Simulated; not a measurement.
Two-dimensional strain map in AgBr

The calculation used an electronic-structure code, DFT PBE+D3(BJ), scalar-relativistic, plane waves, PAW. Settings: plane waves to 420 eV, k-mesh 14×14×14 (Γ-centred), Gaussian smearing 0.15 eV. No spin polarisation. Energies are free energies at this smearing, counted from the undisturbed cell; pressure is positive in compression.

Reference structure (as given, not relaxed at this level; it stands at -2.7 GPa; this CsCl-type form isn't the usual structure):

```yaml
crystal:
  lattice:
    - [3.60407, 0.00000, 0.00000]
    - [0.00000, 3.60407, 0.00000]
    - [0.00000, 0.00000, 3.60407]
  atoms:
    - { symbol: Ag, position: [0.00000, 0.00000, 0.00000] }
    - { symbol: Br, position: [0.50000, 0.50000, 0.50000] }
```

The cell is strained by p along both x and y and by q along z, fractional coordinates fixed. Points are written (p, q).

Energy above the undisturbed cell in meV/atom (a dash: not computed):

```
 p \ q  -0.050  -0.025  0.000  0.025  0.050
-0.050    16.5     2.9   -1.6    1.4   11.0
 0.000    -5.9       –    0.0      –   31.0
 0.050    48.7       –   67.4      –  107.5
```

Pressure in GPa:

```csv
p \ q,-0.050,-0.025,0.000,0.025,0.050
-0.050,5.6,3.7,2.1,0.7,-0.4
0.000,-0.6,–,-2.7,–,-4.2
0.050,-4.0,–,-5.2,–,-6.0
```

Time and hardware: 11 of the runs behind this (PBE+D3(BJ) single point; inputs of 2 atoms) took 4.3 to 14 s of wall time each (median 11 s), on one thread (processor not recorded). Launch command: `dft run input.yaml --threads 1 --pin off --max-ram 1228MiB --backend cpu --events-out ev --progress --plain --runs-dir out`. The program was a development build.
